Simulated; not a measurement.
AlN (wurtzite, space group No. 186) at seven volumes, the unnamed program at the LDA level (PAW), shape and atoms relaxed at each. One row is withheld.

| V (Å³/atom) | P (GPa) | gap on the k-mesh (eV) |
|---|---|---|
| 9.291 | 23.68 | 5.06 |
| 9.597 | 14.62 | 4.94 |
| 9.903 | 6.78 | 4.67 |
| 10.210 | 0.00 | 4.42 |
| 10.516 | -5.88 | 4.16 |
| 10.822 | -10.95 | 3.93 |
| 11.128 | ? | ? |

Fit the shown pressures and predict the withheld one.

Third-order Birch–Murnaghan: P = (3/2)B₀(x^(7/2) − x^(5/2))[1 + (3/4)(B′ − 4)(x − 1)] with x = (V₀/V)^(2/3). Least squares on the six rows gives V₀ = 10.210 Å³/atom, B₀ = 210.0 GPa, B′ = 3.80. At V = 11.128, x = 0.9442 and P = -15.35 GPa. The run itself gave -15.33 GPa.

Do the same for the gap.

A parabola in y = ln(V/V₀) gives E_g = 4.44 + (-8.2)y + (-14)y² eV; at y = 0.0861 that is 3.63 eV. The run gave 3.69 eV, so one smooth curve does not hold; the edges may move to other bands or points.

Space group P6_3mc (wurtzite). The LDA relaxation kept the symmetry of its start.

Potentials: the earlier of the program's two PAW sets. The files were generated under PBE; for other functionals the program regenerates the frozen cores, and for LDA and PBEsol the local potential too.
